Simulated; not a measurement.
One crystal and one scan (frozen-phonon scan) at two levels, PBEsol (plane waves to 420 eV, PAW, scalar-relativistic) and PBE (plane waves to 420 eV, PAW, scalar-relativistic), each from its own relaxed cell and on its own mesh. The cell shown is that of PBEsol.

hypothetical Pt (simple cubic)

```xyz
2
Lattice="5.1744 0.0000 0.0000 0.0000 2.5872 0.0000 0.0000 0.0000 2.5872" Properties=species:S:1:pos:R:3 pbc="T T T"
Pt     0.0000     0.0000     0.0000
Pt     2.5872     0.0000     0.0000
```

The atoms are displaced by Q × the pattern below (from a DFPT mode at X = (0.5, 0.0, 0.0), largest move 1; Q in Å), at fixed cell. (q is in reciprocal vectors of the primitive cell; the cell shown is doubled to hold the pattern.)

```csv
atom,x,y,z
Pt1,1.000,0.000,0.000
Pt2,-1.000,0.000,0.000
```

Pt is run without spin polarisation. Pt was placed on the given prototype; in this space group it isn't among the measured cells at hand, so it is a hypothetical phase, unless it forms under other conditions; the measured ambient cells at hand have space group No. 225. Pt was relaxed with its symmetry unable to fall. Spin-orbit coupling is left out, though Pt is heavy. (PBEsol) Left out: 2 of 13 points, with atoms too close for the PAW data. With partly filled bands, energies and forces of such displacements shift with the k mesh and the smearing. Percentages come from the unrounded values.

Results of PBEsol:

Lattice constant a (Å): 2.587
Harmonic wavenumber from the curvature (finite differences) (cm⁻¹ (negative: imaginary)): 187
Shape of the curve: a single well with its minimum at or next to zero displacement

Task: Estimate the PBE values.

Result: 
```json
[
 {"quantity": "Lattice constant a (Å)", "PBE": "2.624", "PBEsol − PBE": "-0.037 (-1.4 %)"},
 {"quantity": "Harmonic wavenumber from the curvature (finite differences) (cm⁻¹ (negative: imaginary))", "PBE": "174", "PBEsol − PBE": "+13 (+8 %)"}
]
```

PBEsol gives the higher value for: harmonic wavenumber from the curvature. PBEsol gives the lower value for: lattice constant a. Both give the same shape of the curve: a single well with its minimum at or next to zero displacement.

(For displaced atoms, the force is minus the slope of the energy, and its curvature is a force constant, which sets phonon frequencies.)
